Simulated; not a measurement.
AlP (zinc blende, F-43m) at seven volumes, plane-wave PAW r²SCAN, scaled uniformly. One row is withheld.

| V (Å³/atom) | P (GPa) |
|---|---|
| 18.703 | 10.32 |
| 19.320 | 6.34 |
| 19.936 | ? |
| 20.553 | 0.00 |
| 21.169 | -2.52 |
| 21.786 | -4.68 |
| 22.403 | -6.53 |

Question: Fit the shown pressures and predict the withheld one.

Answer: P = (3/2)B₀(x^(7/2) − x^(5/2))[1 + (3/4)(B′ − 4)(x − 1)] with x = (V₀/V)^(2/3). Least squares on the six rows gives V₀ = 20.552 Å³/atom, B₀ = 90.3 GPa, B′ = 4.07. At V = 19.936, x = 1.0205 and P = 2.92 GPa. The run itself gave 2.93 GPa.

The r²SCAN relaxation kept the symmetry of its start; phonons on a q-mesh show no instability.

Potentials: the earlier of the program's two PAW sets.
